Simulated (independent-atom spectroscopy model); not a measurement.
# X-ray reflectivity of Rh / ZrO₂ / CeO₂ / GaAs

Calculated: specular X-ray reflectivity by Parratt recursion with Névot-Croce roughness and Henke factors; no beam divergence or background; θ is the grazing angle of incidence, not 2θ. Photon energy 17479.3 eV; layers from the top.

| layer | density (g/cm³) | thickness (nm) | roughness of its top (nm) |
| --- | --- | --- | --- |
| Rh | 11.02 | 7.32 | 0.32 |
| ZrO₂ | 4.87 | 9.81 | 0.18 |
| CeO₂ | 6.97 | 28.8 | 0.78 |
| GaAs | 5.32 | substrate | 0.63 |

(θ (°), log₁₀ R): (0.060, -0.01), (0.070, -0.01), (0.080, -0.01), (0.090, -0.01), (0.100, -0.01), (0.110, -0.01), (0.120, -0.01), (0.130, -0.02), (0.140, -0.02), (0.150, -0.03), (0.160, -0.27), (0.170, -0.13), (0.180, -0.18), (0.190, -0.18), (0.200, -0.23), (0.210, -0.35), (0.220, -0.42), (0.230, -0.53), (0.240, -0.73), (0.250, -0.84), (0.260, -0.90), (0.270, -1.07), (0.280, -1.23), (0.290, -1.29), (0.300, -1.43), (0.310, -1.75), (0.320, -2.14), (0.330, -2.38), (0.340, -2.84), (0.350, -3.35), (0.360, -2.53), (0.370, -2.29), (0.380, -2.28), (0.390, -2.22), (0.400, -2.10), (0.410, -2.07), (0.420, -2.16), (0.430, -2.24), (0.440, -2.20), (0.450, -2.17), (0.460, -2.23), (0.470, -2.31), (0.480, -2.31), (0.490, -2.29), (0.500, -2.36), (0.510, -2.51), (0.520, -2.64), (0.530, -2.71), (0.540, -2.84), (0.550, -3.12), (0.560, -3.51), (0.570, -3.70), (0.580, -3.78), (0.590, -4.04), (0.600, -3.93), (0.610, -3.59), (0.620, -3.47), (0.630, -3.49), (0.640, -3.43), (0.650, -3.28)

The reflectivity stays below one half from 0.21° on. Away from its ends the grid shows 4 minima deeper than 0.02 in log₁₀ R, and log₁₀ R is -3.3 at 0.65°.
